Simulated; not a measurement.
## Is this Hf₃NbO₂ stable against decomposition?

Theory: DFT PBE, scalar-relativistic, plane waves, PAW. Settings: cutoff 420 eV, Γ-centred meshes spaced at most about 0.3 Å⁻¹, and about 0.25 Å⁻¹ or finer for metals (2π included), Gaussian smearing. No spin polarisation.

Formation energies are uncorrected and refer to the elements' standard structures at the same level (O₂ as a molecule).

All energies are static (0 K, no zero-point motion). These runs have no spin–orbit coupling, which can matter for Hf. In Hf3NbO2 P4/mmm an odd number of electrons in the primitive cell allows no gap without spin; a larger cell or a magnetic state could open one. A magnetic state wasn't ruled out in cells without spin, among them Hf3NbO2 P4/mmm.

The competitors are the elements and 11 reference phases of this chemical system (from databases or known types, among them HfNb, HfNbO4, HfO2, Nb12O29, Nb2O3, Nb2O5, Nb2O7, Nb4O5), relaxed at the same level; other known phases may be missing.

The candidate was reached from: MgSc3Ru2 type (P4/mmm).

```xyz
6
Lattice="2.8548 0.0000 0.0000 0.0000 2.8548 0.0000 0.0000 0.0000 10.8376" Properties=species:S:1:pos:R:3 pbc="T T T"
Hf    0.0000    0.0000    0.0000
Hf    0.0000    0.0000    7.7859
Hf    0.0000    0.0000    3.0517
Nb    1.4274    1.4274    5.4188
O     1.4274    1.4274    9.5752
O     1.4274    1.4274    1.2623
```

**Question.** Into what would it decompose?

**Answer.** Its formation energy is -0.977 eV/atom. The lowest competing mixture at this composition is this:

```tsv
phase	space group	source	share of atoms	ΔE_f (eV/atom)
Hf	-	element	0.3333	-0.0012
Nb	-	element	0.1667	0.000
HfO2	P2_1/c (No. 14)	Materials Project	0.5000	-3.461
```

The lowest database cell of Hf (-0.0012) lies slightly below the reference, hence the non-zero entry.

The mixture lies at -1.731 eV/atom, and the candidate lies 0.75 eV/atom above it. The candidate matches no cell in the subsets of the Crystallography Open Database and the Materials Project at hand. The margin is far too high for a likely synthesis.
